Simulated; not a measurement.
Bi:
```xyz
4
Lattice="4.5778 0.0000 0.0000 0.0000 4.8606 0.0000 0.0000 0.0000 33.0000" Properties=species:S:1:pos:R:3 pbc="T T F"
Bi     0.0000     0.1045    18.2489
Bi     2.2889     2.5348    14.7511
Bi     2.2889     2.9084    17.7554
Bi     0.0000     0.4781    15.2446
```
The layer is periodic in x and y and isolated along z.

Relaxed with PBE. Special points in fractions of this cell's reciprocal vectors: Γ (0.000, 0.000, 0.000); X (0.500, 0.000, 0.000); S (0.500, 0.500, 0.000); Y (0.000, 0.500, 0.000).

Problem. List the band energies nearest the valence-band maximum at these points for PBE in a plane-wave PAW code.

Solution. In eV from the valence-band maximum; about four levels below and three above (degenerate sets whole), none deeper than 8.9 eV; points with the same levels are listed once.

```
k                    below                above
-  -----------------------  -------------------
Γ  -2.59 -1.45 -1.28 -0.67       0.57 2.27 2.50
X  -1.53 -1.53 -1.09 -1.09  0.60 0.60 0.93 0.93
S  -3.10 -3.10 -1.76 -1.76  1.91 1.91 3.33 3.33
Y  -1.09 -1.09 -0.91 -0.91  0.75 0.75 1.25 1.25
```

Space group Pmn2_1 (polar puckered (GeS)-type). The layer was typed in or built on a layer type; whether it exists free-standing was not checked. Symmetry was held in the PBE relaxation; whether a distortion lowers the energy is not shown. Spin–orbit coupling is left out wherever it is not named.

Potentials: the later of the program's two PAW sets.
